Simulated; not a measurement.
LiTaS$_{2}$ in space group P6_3/mmc (No. 194; S on 4f, Ta on 2b, Li on 2a) at seven volumes, plane-wave PAW PBE+D3(BJ), shape and atoms relaxed at each. One row is withheld.

| V (Å³/atom) | P (GPa) |
|---|---|
| 13.662 | 11.25 |
| 14.112 | 6.86 |
| 14.562 | 3.14 |
| 15.013 | -0.01 |
| 15.463 | -2.68 |
| 15.914 | ? |
| 16.364 | -6.77 |

Question: Fit the shown pressures and predict the withheld one.

Answer: P = (3/2)B₀(x^(7/2) − x^(5/2))[1 + (3/4)(B′ − 4)(x − 1)] with x = (V₀/V)^(2/3). Least squares on the six rows gives V₀ = 15.011 Å³/atom, B₀ = 96.0 GPa, B′ = 4.65. At V = 15.914, x = 0.9618 and P = -4.90 GPa. The run itself gave -4.89 GPa.

A made-up cell: these elements were put on the sites of a structure type; the Crystallography Open Database copy checked does not list it. Whether it is the stable phase at ambient conditions was not checked. The PBE+D3(BJ) relaxation kept the symmetry of its start; of distortions, only those at the zone centre were tested. The run is not spin-polarised. Spin–orbit coupling is left out wherever it is not named.

Potentials: the later of the program's two PAW sets.
